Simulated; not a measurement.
## Is this ScAl5 stable against decomposition?

Method: DFT PBE, scalar-relativistic, plane waves, PAW. Settings: cutoff 420 eV, Γ-centred meshes spaced at most about 0.3 Å⁻¹, and about 0.25 Å⁻¹ or finer for metals (2π included), Gaussian smearing. Spin is collinear in cells that carry moments; the others ran without spin or lost their moments.

Formation energies are uncorrected and refer to the elements' standard structures at the same level.

All energies are static (0 K, no zero-point motion). The magnetic state reached may not be the lowest.

The competitors are the elements and 5 reference phases of this chemical system (from databases or known types: Sc2Al, Sc3Al, ScAl, ScAl2, ScAl3), relaxed at the same level; other known phases may be missing.

The candidate was reached from: Sc and Al ordered on fcc sites.

```cif
data_structure
_symmetry_space_group_name_H-M 'P 1'
_symmetry_Int_Tables_number 1
_cell_length_a 2.9383
_cell_length_b 2.9383
_cell_length_c 12.1796
_cell_angle_alpha 90.000
_cell_angle_beta 90.000
_cell_angle_gamma 90.000
_cell_volume 105.16
loop_
_atom_site_label
_atom_site_type_symbol
_atom_site_fract_x
_atom_site_fract_y
_atom_site_fract_z
_atom_site_occupancy
Sc1 Sc 0.00000 0.00000 0.50000 1
Al1 Al 0.00000 0.00000 0.83754 1
Al2 Al 0.50000 0.50000 0.00000 1
Al3 Al 0.00000 0.00000 0.16246 1
Al4 Al 0.50000 0.50000 0.32230 1
Al5 Al 0.50000 0.50000 0.67770 1
```

The lowest competing mixture at this composition:

| phase | space group | source | share of atoms | ΔE_f (eV/atom) |
| --- | --- | --- | --- | --- |
| Al | - | element | 0.3333 | 0.000 |
| ScAl3 | Pm-3m (No. 221) | Materials Project | 0.6667 | -0.453 |

**Question.** What are the hull's energy here, the candidate's formation energy and its margin?

**Answer.** The hull lies at -0.302 eV/atom, the weighted sum of the last column. The candidate has -0.114 eV/atom, which is 188 meV/atom above it. The candidate matches no cell in the subsets of the Crystallography Open Database and the Materials Project at hand. It is metastable at best. Whether it is a true minimum wasn't tested by phonons. It carries parallel moments up to 0.2 μB.
